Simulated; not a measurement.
## ThTeO, a database entry at a rescaled volume

```
Th Te O
1.0
     4.17060    0.00000    0.00000
     0.00000    4.17060    0.00000
     0.00000    0.00000    7.62637
Th Te O
2 2 2
Direct
  0.25000 0.25000 0.17116
  0.75000 0.75000 0.82884
  0.25000 0.25000 0.63421
  0.75000 0.75000 0.36579
  0.75000 0.25000 0.00000
  0.25000 0.75000 0.00000
```

Single point with r2SCAN, no spin polarisation. Cutoff 500 eV, PAW datasets, 6×6×4 Γ-centred k mesh, cold filling (width 0.0108 eV).

**Stress.** The pressure is -2.0 GPa (compression positive), so with the atoms held at these fractions the cell would first shrink.
**Forces.** The largest is on Th1 (and as large on other atoms): 0.49 eV/Å, components (0.00, 0.00, -0.49). It makes 58° with the line to a nearest neighbour, O5 at 2.46 Å.
**Electronic structure.** The gap is 0.60 eV, direct at the points sampled.
**Band edges.** Within 0.7 eV of the edges, the states project mainly on Te p (69 %) below the gap and on Th f (47 %) and Th d (41 %) above it.
**Contacts.** Th–O at 2.46 Å: least valence density 0.43 e/Å³ and ELF 0.23 there. Te–Th at 3.30 Å: least valence density 0.23 e/Å³ and ELF 0.31 there. Te–O at 3.48 Å: least valence density 0.10 e/Å³ and ELF 0.09 there, a closed-shell (ionic or weak) contact. Both are smooth PAW fields, read partly inside the augmentation spheres.

Origin: a database entry at a rescaled volume. Caveats: no spin-orbit coupling, which can shift this gap by tenths of an eV.

Run time: the run behind this (6 atoms in its input) took 62 s of wall time on one thread (processor not recorded). The command was `dft run input.yaml --threads 1 --pin off --max-ram 2560MiB --backend cpu --events-out ev --progress --plain --runs-dir out`. The program was a development build.
